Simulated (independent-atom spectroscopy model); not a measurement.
Angle-resolved photoemission from 0.87 nm GaN on MgO

Calculated: angle-resolved photoelectron peak ratio of a uniform film on a substrate, with effective attenuation lengths from TPP-2M inelastic mean free paths (nominal band gaps) corrected for elastic scattering by the single-scattering albedo, Dirac-Hartree-Slater cross sections, magic-angle geometry in the dipole approximation. Angles are from the surface normal. Film GaN (5.67 g/cm³) on MgO (3.58 g/cm³), photon energy 9251.7 eV, peaks Ga 2s (film) and Mg 1s (substrate).

Attenuation lengths: 9.97 nm for the film peak in the film, 9.96 nm for the substrate peak in the film and 12.8 nm in the substrate.

The ratio is R = R∞·[1 − exp(−d/(L_f cos θ))]/exp(−d/(L_s cos θ)), with L_f and L_s the first two lengths and R∞ = 1.325 the ratio of the bulk signals, which holds the third.

```
emission angle (°)  film/substrate ratio
                 0                 0.121
                10                 0.123
                20                 0.129
                30                 0.140
                40                 0.160
                45                 0.174
                50                 0.193
                55                 0.218
```
